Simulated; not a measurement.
Molecular dynamics on a 2×2×1 supercell (16 atoms) of CaZrN2 (ordering on wurtzite), relaxed with r2SCAN. Forces come from PBE in a plane-wave code: a Langevin thermostat at fixed volume, 1300 K, steps of 3 fs. Classical nuclei, no spin polarisation; a few dozen steps show the first response, not equilibrium. The structure comes from a prototype and may be hypothetical.

```yaml
crystal:
  lattice:
    - [7.3999731769, 1.0e-10, 0.0]
    - [-3.6999865885, 6.4085647585, 0.0]
    - [0.0, 0.0, 5.6684599424]
  atoms:
    - { symbol: Ca, position: [0.1666666667, 0.3333333333, -0.0207275265] }
    - { symbol: Zr, position: [0.3333333333, 0.1666666667, 0.5051522393] }
    - { symbol: "N", position: [0.1666666667, 0.3333333333, 0.4205121759] }
    - { symbol: "N", position: [0.3333333333, 0.1666666667, 0.8450631112] }
    - { symbol: Ca, position: [0.1666666667, 0.8333333333, -0.0207275265] }
    - { symbol: Zr, position: [0.3333333333, 0.6666666667, 0.5051522393] }
    - { symbol: "N", position: [0.1666666667, 0.8333333333, 0.4205121759] }
    - { symbol: "N", position: [0.3333333333, 0.6666666667, 0.8450631112] }
    - { symbol: Ca, position: [0.6666666667, 0.3333333333, -0.0207275265] }
    - { symbol: Zr, position: [0.8333333333, 0.1666666667, 0.5051522393] }
    - { symbol: "N", position: [0.6666666667, 0.3333333333, 0.4205121759] }
    - { symbol: "N", position: [0.8333333333, 0.1666666667, 0.8450631112] }
    - { symbol: Ca, position: [0.6666666667, 0.8333333333, -0.0207275265] }
    - { symbol: Zr, position: [0.8333333333, 0.6666666667, 0.5051522393] }
    - { symbol: "N", position: [0.6666666667, 0.8333333333, 0.4205121759] }
    - { symbol: "N", position: [0.8333333333, 0.6666666667, 0.8450631112] }
kpoints:
  mp_grid: { grid: [3, 3, 2] }
hamiltonian:
  xc: pbe
scf:
  occupations: { method: fermi_dirac, width: 0.112 }
md:
  ensemble: nvt_langevin
  temperature: 1300
  timestep: 3.0
  n_steps: 40
  initial_velocities: maxwell_boltzmann
  seed: 6075
```

Command: `dft run input.yaml --threads 4 --pin off --max-ram 3686MiB --backend cpu --events-out ev --progress --plain --runs-dir out`.

Question: What wall time did it need on 4 threads of Arm Neoverse V1, with other jobs on the host, and what peak of host memory did it reach?

Answer: About 4.5 min, with a peak of 0.95 GiB.

```csv
step,t (fs),T (K),free energy F from step 0 (meV/atom),kinetic energy (meV/atom),largest force (eV/Å)
0,0,1219,0.0,157.5,0.08
1,3,1027,8.6,132.8,0.94
2,6,916,30.1,118.4,1.80
3,9,713,57.0,92.2,2.60
4,12,473,80.1,61.2,3.09
5,15,383,93.3,49.5,3.23
6,18,431,95.3,55.7,2.96
7,21,562,88.8,72.7,2.51
8,24,587,80.8,75.9,2.29
9,27,658,75.5,85.1,2.25
10,30,809,74.9,104.6,2.41
11,33,848,80.0,109.6,2.34
12,36,887,91.2,114.7,2.48
13,39,803,107.6,103.8,3.13
14,42,661,122.2,85.4,3.50
15,45,640,127.8,82.7,3.33
16,48,757,126.8,97.9,2.81
17,51,822,124.7,106.3,2.90
18,54,768,126.7,99.3,3.11
19,57,664,131.7,85.8,3.53
20,60,613,135.5,79.2,4.09
21,63,679,134.8,87.8,4.03
22,66,676,126.6,87.4,3.21
23,69,719,115.1,93.0,2.75
24,72,876,108.0,113.3,2.47
25,75,872,107.0,112.7,2.24
26,78,896,109.0,115.9,2.48
27,81,931,112.1,120.3,2.77
28,84,944,115.0,122.0,2.79
29,87,1000,116.7,129.2,2.55
30,90,982,116.2,126.9,2.53
31,93,989,115.2,127.8,3.03
32,96,953,115.9,123.2,3.39
33,99,893,116.6,115.4,3.66
34,102,856,118.9,110.6,3.97
35,105,1019,122.6,131.7,4.31
36,108,1084,125.1,140.1,4.52
37,111,1032,125.5,133.4,4.42
38,114,1118,126.3,144.5,4.05
39,117,1090,131.0,140.9,3.45
40,120,1150,138.3,148.6,3.42
```

The temperature starts at 1219 K, is lowest at step 5 (383 K, 15 fs) and ends at 1150 K. The atoms start on their lattice sites with kinetic energy alone, so much of it first passes into potential energy. By the last step the atoms have moved 0.20 Å in the root mean square, the drift of the whole cell taken out, 0.32 Å at most.

Positions (Å) and forces (eV/Å) at step 40:
```
Ca  -0.230   2.127  -0.023     0.509   1.943   0.541
Zr   1.881   1.288   2.909    -2.080   0.517   0.563
N   -0.126   2.266   2.508    -0.060  -0.059  -0.051
N    1.608   1.402   4.893     2.533   0.734  -1.650
Ca  -1.997   5.788  -0.219     0.402  -2.236   1.091
Zr  -0.145   4.356   2.973     0.599   0.582  -0.354
N   -1.940   5.662   2.254     0.615  -0.672   1.135
N   -0.092   4.519   4.926    -1.560  -1.004  -1.286
Ca   3.848   2.467   0.037    -1.069  -0.516  -1.000
Zr   5.330   1.083   2.993     3.227  -0.388  -1.071
N    3.789   2.308   2.417    -1.585  -0.638  -0.262
N    5.474   1.076   4.886    -1.451   0.098   0.578
Ca   1.723   5.358  -0.043     0.897   0.275   0.270
Zr   3.676   4.348   2.794     0.216   2.636   0.589
N    1.903   5.428   2.388    -1.734  -0.567   0.056
N    3.633   4.526   4.689     0.541  -0.705   0.852
```
